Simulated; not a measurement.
Unnamed-code input:

Unnamed-code input:
```yaml
crystal:
  lattice:
    - [1.9123241795, -3.3277364106, 0.0]
    - [1.9123241795, 3.3277364106, 0.0]
    - [0.0, 0.0, 6.4038565872]
  atoms:
    - { symbol: Ca, position: [0.8343082337, 0.1656917663, 0.75] }
    - { symbol: Ca, position: [0.1656917663, 0.8343082337, 0.25] }
kpoints:
  mp_grid: { grid: [12, 12, 7] }
basis: { xc_grid: 2 }
hamiltonian:
  xc: pbesol
  pseudopotentials: { kind: paw }
scf:
  occupations: { method: gaussian, width: 0.1 }
relax:
  f_tol: 0.01
  max_steps: 60
  cell: { stress_tol: 0.004 }
output: { eigenvalues: true }
```

Output (shortened):

```
Relaxation: its limit of steps is 60 (relax.max_steps)
Pseudopotentials: kind: paw
Pseudopotential: Ca, paw, valence charge 10
Functional definition: PBEsol
Crystal: 2 atoms, lattice volume = 81.505 Å³
Basis set: ecut = 420 eV, 1609 PW (Γ), exchange–correlation on 54×54×90 points (8 copies of the dense FFT grid, shifted against one another)
Bands: 14, of which v1, the nominal top of the filled ones, is band 10 counted from 1 (9 counted from 0)
Symmetry: 8 space group operations
Space group: Cmcm (ITA 63), of the structure as read, at distance tolerance 4.3e-5 Å
k-points: 172 of 1008
PAW frozen core: Ca, regenerated for the run's functional, and the local potential with it
Initial wavefunctions: pseudopotential atomic-orbital guess
Eigensolver: davidson
Functional: x = pbesol(κ = 0.804, μ = 0.12345679012345678), c = pbesol(β = 0.046)
all-band conjugate gradients solve this SCF's bands
SCF 1 converged in 6 iterations: F = -3587.462458 eV  dr2 = 6.67e-9
relax step   1: F+E_penalty+E_count = -3587.46245824 eV  Δ(F+E_penalty+E_count) = +0.000e0 eV  max|allowed force component| = 2.136e-4 eV/Å  Δτ_max = 0.0000 Å  P = -0.009 GPa  Ω = 81.505 Å³  (6 SCF iters, dr2 threshold 1.00e-7 eV, accepted)
density extrapolation: transplant  |δρ|_rms = 6.250e-3 e/Å³  SAD shift = 3.226e-3 e/Å³
Crystal: 2 atoms, lattice volume = 81.484 Å³
Initial density: handed on by an earlier stage of this run
Initial wavefunctions: those handed on with the density
SCF 2 converged in 3 iterations: F = -3587.463497 eV  dr2 = 7.62e-8
relax step   2: F+E_penalty+E_count = -3587.46349718 eV  Δ(F+E_penalty+E_count) = -1.039e-3 eV  max|allowed force component| = 9.894e-4 eV/Å  Δτ_max = 0.0004 Å  P = +0.002 GPa  Ω = 81.484 Å³  energy of the carried Pulay correction = +1.191e-7 eV  (3 SCF …
density extrapolation: transplant  |δρ|_rms = 6.235e-3 e/Å³  SAD shift = 4.878e-3 e/Å³
Crystal: 2 atoms, lattice volume = 81.528 Å³
Basis set: ecut = 420 eV, 1617 PW (Γ), exchange–correlation on 54×54×90 points (8 copies of the dense FFT grid, shifted against one another)
SCF 3 converged in 4 iterations: F = -3587.463869 eV  dr2 = 1.08e-8
relax step   3: F+E_penalty+E_count = -3587.46386921 eV  Δ(F+E_penalty+E_count) = -3.720e-4 eV  max|allowed force component| = 5.855e-4 eV/Å  Δτ_max = 0.0027 Å  P = +0.002 GPa  Ω = 81.528 Å³  energy of the carried Pulay correction = -1.050e-7 eV  (4 SCF …
density extrapolation: transplant  |δρ|_rms = 6.213e-3 e/Å³  SAD shift = 2.486e-3 e/Å³
Crystal: 2 atoms, lattice volume = 81.535 Å³
SCF 4 converged in 5 iterations: F = -3587.463876 eV  dr2 = 1.50e-11
relax step   4: F+E_penalty+E_count = -3587.46387636 eV  Δ(F+E_penalty+E_count) = -7.145e-6 eV  max|allowed force component| = 2.789e-4 eV/Å  Δτ_max = 0.0019 Å  P = +0.000 GPa  Ω = 81.535 Å³  energy of the carried Pulay correction = -1.421e-7 eV  (5 SCF …
density extrapolation: transplant  |δρ|_rms = 6.212e-3 e/Å³  SAD shift = 1.423e-3 e/Å³
Crystal: 2 atoms, lattice volume = 81.536 Å³
SCF 5 converged in 5 iterations: F = -3587.463878 eV  dr2 = 4.92e-12
relax step   5: F+E_penalty+E_count = -3587.46387790 eV  Δ(F+E_penalty+E_count) = -1.536e-6 eV  max|allowed force component| = 1.087e-4 eV/Å  Δτ_max = 0.0011 Å  P =  0.000 GPa  Ω = 81.536 Å³  energy of the carried Pulay correction = -1.462e-7 eV  (5 SCF …
Crystal: 2 atoms, lattice volume = 81.536 Å³
Initial wavefunctions: pseudopotential atomic-orbital guess (no wavefunctions were taken with the density)
SCF 6 converged in 5 iterations: F = -3587.463878 eV  dr2 = 2.87e-14
relax step   6: F+E_penalty+E_count = -3587.46387841 eV  Δ(F+E_penalty+E_count) = -5.119e-7 eV  max|allowed force component| = 1.087e-4 eV/Å  Δτ_max = 0.0000 Å  P =  0.000 GPa  Ω = 81.536 Å³  stress off target by 1.33e-3 GPa  SCF on the basis re-selected at …
SCF converged after 5 iterations
Stability not checked: this state was not tested for a lower state beside it, because too few of the mixer's solves of this state at the end of the SCF gave a …
Free energy (F): -3587.463878 eV
Harris-Foulkes:  -3587.463878 eV  (|F-HF|=4.55e-13)
Internal energy: -3587.454291 eV  (E = F + TS)
E sigma→0 (E₀):  -3587.459085 eV
Entropy (-TS):   -0.009587 eV (-4.794 meV/atom)
Fermi energy:    5.179715 eV
--- Per-component energies (eV) ---
  E_band       = -343.848806
  E_kinetic    = 551.003455
  E_local      = -1677.353611  (includes V_loc(G=0)·N_el)
  E_nonlocal   = 129.465040
  E_hartree    = 559.589935
  E_xc         = -268.585884
  E_vxc        = -336.519959  (∫ρ·V_xc dr)
  E_paw        = -1673.446511  (= ΣΔE_a)
  E_vpaw       = -129.623586  (= ΣTr[D̂ρ^β])
  E_aug_tail   = -0.000011  (compensation charges beyond the density's cutoff)
  E_ewald      = -1208.364292
  E_core_change = 0.237589  (= ΣΔE_core)
  E_smearing   = -0.009587  (= −TS)
  E_closure    =  0.000000  (closes the sum)
  Σ components = -3587.463878   (vs F -3587.463878, Δ=0.00e0)
--- Forces (eV/Å), atoms counted from 1 ---
  atom   1  Ca     0.00000000     0.00010865     0.00000000
  atom   2  Ca     0.00000000    -0.00010865     0.00000000
  max |Σ_I F_I| component: 0.00e0 eV/Å
--- Stress (GPa, compression-positive) ---
        0.001286       0.000000       0.000000
        0.000000      -0.001333       0.000000
        0.000000       0.000000      -0.000067
  P = ⅓ Tr σ =  0.0000 GPa ( 0.000 kbar)
  The stress holds the Pulay correction. Without it, at fixed plane waves, as pw.x and ABINIT print it: P = -0.0009 GPa
  The stress includes an estimate of the error left by incomplete SCF convergence (largest component  0.0000 GPa; it does not cover the PAW one-centre terms).
--- Band table (eV; the first three rows and the last of 172) ---
  k-point 0: bands = ["-36.6444", "-36.6286", "-17.7854", "-17.6569", "-17.6568", "-17.6360", "-17.6359", "-17.6292", "1.0211", "4.0663", "4.9501", "7.4386", "7.4808", "7.4832"]
  k-point 1: bands = ["-36.6436", "-36.6294", "-17.7778", "-17.6559", "-17.6558", "-17.6371", "-17.6370", "-17.6370", "1.1100", "3.6596", "5.2984", "7.3526", "7.4560", "7.4582"]
  k-point 2: bands = ["-36.6414", "-36.6316", "-17.7565", "-17.6591", "-17.6530", "-17.6529", "-17.6399", "-17.6399", "1.3721", "2.9947", "5.8203", "7.1096", "7.4261", "7.4280"]
  k-point 171: bands = ["-36.6258", "-36.6247", "-17.7910", "-17.7849", "-17.6801", "-17.6781", "-17.6724", "-17.6678", "4.3725", "4.4763", "5.2524", "5.3378", "6.5160", "6.7179"]
  band table: 14 of 14 bands, residual norms ≤ 1.0e-3 eV
--- Relaxed structure (5 steps of the walk, 5 accepted, 1 SCFs on fresh bases) ---
  F+E_penalty+E_count = -3587.46387841 eV   max|allowed force component| = 1.087e-4 eV/Å   (the final SCF, on the basis selected at the relaxed cell)
to start a new deck from the relaxed geometry:
  cell:  # Å, volume = 81.5364 Å³
    - [1.9261251195241222, -3.3369229081265366, 0.0]
    - [1.9261251195241222, 3.3369229081265366, 0.0]
    - [0.0, 0.0, 6.34294376503861]
  atoms:
    - { symbol: Ca, position: [0.8334008856875921, 0.16659911431240798, 0.75] }
    - { symbol: Ca, position: [0.16659911431240798, 0.8334008856875921, 0.25000000000000006] }
```

Cost: around 60 core-seconds (rough) on shared cores.

Space group P6_3/mmc (hcp (Mg type)). The workflow started from a Materials Project entry (that database holds measured and hypothetical structures alike); the Crystallography Open Database files this formula in space group No. 194, but the cells were not matched. It is not the phase usual at ambient conditions (space group No. 225). Symmetry was held in the PBEsol relaxation; whether a distortion lowers the energy is not shown. Point labels and valley counts follow the cell and symmetry of the run, lower than the named group.

Potentials: the later of the program's two PAW sets.

The unnamed code is a plane-wave DFT program.
